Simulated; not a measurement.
**NaCl and its competing phases**

Computed with DFT PBE, scalar-relativistic, plane waves, PAW. All cells share a 420 eV cutoff and Γ-centred k meshes spaced at most about 0.3 Å⁻¹ (2π included). No spin polarisation.

Formation energies are uncorrected and refer to the elements' standard structures at the same level (Cl₂ as a molecule).

All energies are static (0 K, no zero-point motion).

The competitors are the elements and 2 reference phases of this chemical system (from databases or known types: Na2Cl, NaCl), relaxed at the same level; other known phases may be missing.

The candidate was reached from: a relaxed cell, shaken at random and relaxed again.

```yaml
crystal:
  lattice:
    - [3.95490, 0.00000, 0.00000]
    - [-1.97745, 3.42504, 0.00000]
    - [0.00000, 0.00000, 6.84324]
  atoms:
    - { symbol: Na, position: [0.00000, 0.00000, 0.00000] }
    - { symbol: Na, position: [0.00000, 0.00000, 0.50000] }
    - { symbol: Cl, position: [0.66667, 0.33333, 0.75000] }
    - { symbol: Cl, position: [0.33333, 0.66667, 0.25000] }
```

Task: Where does it stand against these competitors?

Result: Not the lowest form: another structure of the same formula lies lower. Its formation energy is -1.822 eV/atom. The lowest competing phase at this composition is this:

| phase | space group | source | share of atoms | ΔE_f (eV/atom) |
| --- | --- | --- | --- | --- |
| NaCl | Fm-3m (No. 225) | COD | 1.0000 | -1.848 |

The candidate lies 26 meV/atom above this phase (25 meV/atom from unrounded values). The candidate matches no cell in the subsets of the Crystallography Open Database and the Materials Project at hand. Such a margin is small enough for a metastable phase. Checks: no imaginary mode on a 2×2×1 q mesh. It has the nickel arsenide type.
